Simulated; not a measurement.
AlCo₃B (anti-perovskite, Pm-3m), the unnamed program at the r²SCAN level (PAW), all energies at zero smearing, with the estimated change up to a 700 eV cutoff added, with one set of potentials and settings (totals compare only within such a set). Cell of 5 atoms (1 Al, 3 Co, 1 B): -16092.332 eV.

```json
[
 {"element": "Al", "reference phase": "Fm-3m, 1 atoms in the cell", "E (eV/atom)": "-540.4083"},
 {"element": "Co", "reference phase": "Fm-3m, 1 atoms in the cell, spin-polarised", "E (eV/atom)": "-5131.5584"},
 {"element": "B", "reference phase": "R-3m, 12 atoms in the cell", "E (eV/atom)": "-156.5544"}
]
```

Formation energy per atom, worked out: (-16092.332 − 1×(-540.4083) − 3×(-5131.5584) − 1×(-156.5544))/5 = -0.139 eV/atom (-13 kJ per mol of atoms), at 0 K, without zero-point energy or fitted corrections.

The start of the workflow was typed in or built on a structure type; neither database checked (COD, Materials Project) lists it. Whether it is the stable phase at ambient conditions was not checked. The r²SCAN relaxation kept the symmetry of its start; its stability against distortions is not shown here. Spin order of the final state: ferromagnetic, chosen from 4 collinear starts compared on coarse meshes (ties went to the first, and starts can fall back to one state), not a proven ground state. The volume moved by -15 % from the start of the relaxation. Other orbital occupations within this spin state were not tried. The references are the lowest solids computed at this level, not always the standard phases.

Potentials: the later of the program's two PAW sets.
